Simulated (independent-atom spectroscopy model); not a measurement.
Ba₅Cd₂Sb₅F: ion backscattering

Material: Ba₅Cd₂Sb₅F, density 5.6 g/cm³ (from a DFT-relaxed cell). Calculated for a thin film: kinematic factor at the mean atomic weight, Rutherford cross section in the laboratory frame with L'Ecuyer screening, area = atoms × cross section. Energy loss, isotope splitting and nuclear resonances are left out, resolution is ideal, and atoms about as light as the ion give no peak.

Input settings:

```yaml
task: "rbs"
elements: ["Ba", "Cd", "Sb", "F"]
counts: [5, 2, 5, 1]
density: 5.6   # g/cm^3
ion: "He"
ion_energy: 2.0   # MeV
scattering_angle: 160   # deg
```

Conditions: 2 MeV ⁴He ions, scattering angle 160°.

```
energy (keV)  assignment  relative intensity  kinematic factor  cross section (b/sr)
         872           F                0.48            0.4360                 0.102
        1742          Cd                29.4            0.8709                  3.14
        1760          Sb                83.0            0.8802                  3.54
        1786          Ba               100.0            0.8931                  4.27
```
